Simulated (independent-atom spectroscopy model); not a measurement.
Calculated: angle-resolved photoelectron peak ratio of a uniform film on a substrate, with effective attenuation lengths from TPP-2M inelastic mean free paths (nominal band gaps) corrected for elastic scattering by the single-scattering albedo, Dirac-Hartree-Slater cross sections, magic-angle geometry in the dipole approximation. Angles are from the surface normal. Film Bi₂Se₃ (6.64 g/cm³) on MgO (3.58 g/cm³), photon energy 1486.7 eV, peaks Bi 4f7/2 (film) and Mg 1s (substrate).

Attenuation lengths: 2.26 nm for the film peak in the film, 0.582 nm for the substrate peak in the film and 0.545 nm in the substrate.

Task: The model is R = R∞·[1 − exp(−d/(L_f cos θ))]/exp(−d/(L_s cos θ)), with L_f and L_s the lengths of the film and substrate peaks in the film, and R∞ = 1.137 the ratio of the two bulk signals. How thick is the film?

| emission angle (°) | film/substrate ratio |
| --- | --- |
| 0 | 1.23 |
| 10 | 1.27 |
| 20 | 1.41 |
| 30 | 1.70 |
| 40 | 2.29 |
| 45 | 2.82 |
| 50 | 3.66 |
| 55 | 5.10 |

Result: d = 0.77 nm. At normal emission 1 − exp(−d/L_f) = 0.289 and exp(−d/L_s) = 0.267, which gives R ≈ 1.23.
